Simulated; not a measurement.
# Property card for two-dimensional MoP$_{4}$Si$_{2}$

MoP₄Si₂:
```
CELL_PARAMETERS angstrom
      3.47124     0.00000     0.00000
     -1.73562     3.00618     0.00000
      0.00000     0.00000    45.00000
ATOMIC_POSITIONS crystal
  P  0.33333 0.66667 0.39583
  Si 0.66667 0.33333 0.41858
  P  0.66667 0.33333 0.46838
  Mo 0.00000 0.00000 0.50000
  P  0.66667 0.33333 0.53162
  Si 0.66667 0.33333 0.58142
  P  0.33333 0.66667 0.60417
```
The layer is periodic in x and y and isolated along z.

Method: PBE in a plane-wave PAW code. Lattice and atoms are relaxed at this level; other levels are named.

Structure:

```
Property                                    Result
-------------------------------------  -----------
In-plane lattice                       a = 3.471 Å
Distance between the outermost nuclei       9.37 Å
```

Electronic structure:

```
Item                                                                                            Result
--------------------------------------------------------------------  --------------------------------
Band gap                                                                              0.68 eV (direct)
Valence-band maximum                                                                              at K
Conduction-band minimum                                                                           at K
Ionisation potential (Kohn–Sham)                                                               5.26 eV
Electron affinity (Kohn–Sham)                                                                  4.58 eV
Electron effective mass, in the valley at K                                                    0.32 mₑ
Hole effective mass, in the valley at K                                                        0.35 mₑ
Electron effective mass with spin–orbit coupling, in the valley at K  band 1: 0.28 mₑ; band 2: 0.36 mₑ
Hole effective mass with spin–orbit coupling, in the valley at K                               0.30 mₑ
Gap with spin–orbit coupling                                                                   0.61 eV
```

Space group P-6m2 (MA2Z4 (prismatic core, outer Z over the empty site)-type). The layer was typed in or built on a layer type; whether it exists free-standing was not checked. The cell was relaxed with PBE under the symmetry of its start; whether a distortion lowers the energy is not shown. No spin polarisation was allowed. Spin–orbit coupling is left out wherever it is not named.

Potentials: the later of the program's two PAW sets.
